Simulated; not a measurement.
Ca₂Al₉Ir₃, one structure, two calculations

Cell: a measured structure from the Crystallography Open Database (COD), ions relaxed with PBE at fixed cell.

```cif
data_Ca2Al9Ir3
_symmetry_space_group_name_H-M 'Cmcm'
_symmetry_Int_Tables_number 63
_cell_length_a 12.9550
_cell_length_b 7.5834
_cell_length_c 9.6175
_cell_angle_alpha 90.000
_cell_angle_beta 90.000
_cell_angle_gamma 90.000
loop_
_atom_site_label
_atom_site_type_symbol
_atom_site_symmetry_multiplicity
_atom_site_Wyckoff_symbol
_atom_site_fract_x
_atom_site_fract_y
_atom_site_fract_z
Ca Ca 8 g 0.3387 0.3334 0.2500
Al5 Al 16 h 0.6668 0.6685 0.0711
Al13 Al 8 g 0.6055 0.9422 0.2500
Al17 Al 8 f 0.5000 0.8341 0.5471
Al21 Al 4 c 0.5000 0.6306 0.2500
Ir23 Ir 8 e 0.3285 0.0000 0.0000
Ir27 Ir 4 a 0.0000 0.0000 0.0000
```

One atom of each set is listed; the run and its k-mesh use a cell of 28 atoms with edges of 7.51, 7.51, 9.62 Å.

First run. Computed with an electronic-structure code: DFT, PBE, plane waves and PAW, scalar-relativistic, 420 eV cutoff, Γ-centred 5×5×4 k-points, Fermi–Dirac smearing 0.05 eV.

| site | V_zz (10²¹ V/m²) | η |
| --- | --- | --- |
| Ca | -0.59 | 0.56 |
| Al5 | 2.65 | 0.03 |
| Al13 | -2.14 | 0.93 |
| Al17 | 4.38 | 0.03 |
| Al21 | -1.96 | 0.78 |
| Ir23 | 3.52 | 0.74 |
| Ir27 | -8.06 | 0.56 |

Second run. The same atoms and settings, except that the functional is r2SCAN and the cutoff is 500 eV.

Task: What does the second run give?

Result: 

```csv
site,V_zz,η,change of V_zz
Ca,-0.61,0.60,-0.02
Al5,2.66,0.02,+0.01
Al13,-2.08,0.98,+0.06
Al17,4.43,0.02,+0.05
Al21,-1.90,0.87,+0.06
Ir23,3.96,0.98,+0.44
Ir27,-8.72,0.77,-0.66
```

The largest change of V_zz is on Ir27, from -8.06 to -8.72. In per cent, |V_zz| changes by -3 to +1 on Al, +8 to +13 on Ir (all sites that start above 2). Where |V_zz| stays above 0.1, η moves most on Ir23, from 0.74 to 0.98.

The run finds no gap above 0.1 eV (a metal, or nearly one), so the gradients can move by 10 % or more with the k-mesh. Spin–orbit coupling is left out, which by the program's warning shifts gradients at and beside heavy atoms such as Ir by some per cent, and by up to a factor of two.
For the second run: With these PAW files V_zz is typically within 2 to 3 % of all-electron values, but misses above 10 % occur on Al.

Cost: of two timed runs behind this (inputs of 28 atoms), the shorter took 3.6 min of wall time and the longer 3.8 min, on 2 threads of Intel Xeon at 2.5 GHz (Skylake/Cascade Lake). Launch command: `dft run input.yaml --threads 2 --pin off --max-ram 5120MiB --backend cpu --events-out ev --progress --plain --runs-dir out`. The hosts were shared, so the times are rough. The program was a development build.
